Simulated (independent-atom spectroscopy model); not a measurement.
**X-ray reflectivity of SnO₂ / GaAs**

Model calculation of the specular X-ray reflectivity by Parratt recursion with Névot-Croce roughness and Henke factors; no beam divergence or background; θ is the grazing angle of incidence, not 2θ. Photon energy 8047.8 eV; layers from the top.

```csv
layer,density (g/cm³),thickness (nm),roughness of its top (nm)
SnO₂,6.04,6.1,0.52
GaAs,5.32,substrate,0.98
```

(θ (°), log₁₀ R): (0.100, -0.02), (0.150, -0.04), (0.200, -0.05), (0.250, -0.08), (0.300, -0.17), (0.350, -0.75), (0.400, -1.07), (0.450, -1.34), (0.500, -1.58), (0.550, -1.82), (0.600, -2.06), (0.650, -2.29), (0.700, -2.51), (0.750, -2.71), (0.800, -2.87), (0.850, -3.00), (0.900, -3.11), (0.950, -3.19), (1.000, -3.27), (1.050, -3.36), (1.100, -3.45), (1.150, -3.56), (1.200, -3.67), (1.250, -3.78), (1.300, -3.90), (1.350, -4.02), (1.400, -4.13), (1.450, -4.24), (1.500, -4.34), (1.550, -4.43), (1.600, -4.52), (1.650, -4.60), (1.700, -4.68), (1.750, -4.77), (1.800, -4.86), (1.850, -4.95), (1.900, -5.04), (1.950, -5.14), (2.000, -5.23), (2.050, -5.33)

The reflectivity stays below one half from 0.35° on. Away from its ends the grid shows no minima deeper than 0.02 in log₁₀ R, and log₁₀ R is -5.3 at 2.05°.
